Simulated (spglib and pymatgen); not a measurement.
```cif
data_RuTa
_chemical_formula_sum 'Ta1 Ru1'
_space_group_name_H-M_alt 'P4/mmm'
_space_group_IT_number 123
_space_group_name_Hall '-P 4 2'
_cell_length_a 3.04096
_cell_length_b 3.04096
_cell_length_c 3.40983
_cell_angle_alpha 90.000
_cell_angle_beta 90.000
_cell_angle_gamma 90.000
loop_
_atom_site_label
_atom_site_type_symbol
_atom_site_symmetry_multiplicity
_atom_site_Wyckoff_symbol
_atom_site_fract_x
_atom_site_fract_y
_atom_site_fract_z
_atom_site_occupancy
Ta1 Ta 1 d 0.50000 0.50000 0.50000 1
Ru1 Ru 1 a 0.00000 0.00000 0.00000 1
```

Q: How many optical modes are there at Γ, of which symmetry, and which show in IR and Raman spectra?

A: Point group 4/mmm, 2 atoms in the primitive cell, 6 modes. Γ = 2A2u + 2Eu. Acoustic: A2u + Eu. IR active: A2u + Eu. Raman active: none. Silent: none. (Labels as in phonopy's character tables, standard setting.)

The structure is the DFT-relaxed one (GGA, GGA+U or r2SCAN) of Materials Project entry mp-1601. By spglib and pymatgen, symprec 0.01 Å.
